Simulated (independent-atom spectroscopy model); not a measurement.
# X-ray reflectivity of W / SiO₂ / Ga₂O₃ / GaN

Model calculation of the specular X-ray reflectivity by Parratt recursion with Névot-Croce roughness and Henke factors; no beam divergence or background; θ is the grazing angle of incidence, not 2θ. Photon energy 8047.8 eV; layers from the top.

```tsv
layer	density (g/cm³)	thickness (nm)	roughness of its top (nm)
W	18.78	3.81	0.55
SiO₂	1.94	20	0.63
Ga₂O₃	5.32	48.4	0.5
GaN	6.15	substrate	0.77
```

```tsv
θ (°)	log₁₀ R
0.06	-0.01
0.07	-0.01
0.08	-0.01
0.09	-0.01
0.1	-0.02
0.11	-0.02
0.12	-0.02
0.13	-0.02
0.14	-0.02
0.15	-0.03
0.16	-0.03
0.17	-0.03
0.18	-0.03
0.19	-0.04
0.2	-0.04
0.21	-0.04
0.22	-0.05
0.23	-0.06
0.24	-0.08
0.25	-0.31
0.26	-0.07
0.27	-0.05
0.28	-0.05
0.29	-0.06
0.3	-0.07
0.31	-0.09
0.32	-0.17
0.33	-0.18
0.34	-0.35
0.35	-0.30
0.36	-0.39
0.37	-0.30
0.38	-0.26
0.39	-0.27
0.4	-0.28
0.41	-0.26
0.42	-0.26
0.43	-0.28
0.44	-0.32
0.45	-0.34
0.46	-0.36
0.47	-0.39
0.48	-0.44
0.49	-0.49
0.5	-0.53
0.51	-0.54
0.52	-0.56
0.53	-0.59
0.54	-0.61
0.55	-0.61
```

The reflectivity stays below one half from 0.44° on. Away from its ends the grid shows 4 minima deeper than 0.02 in log₁₀ R, and log₁₀ R is -0.6 at 0.55°.
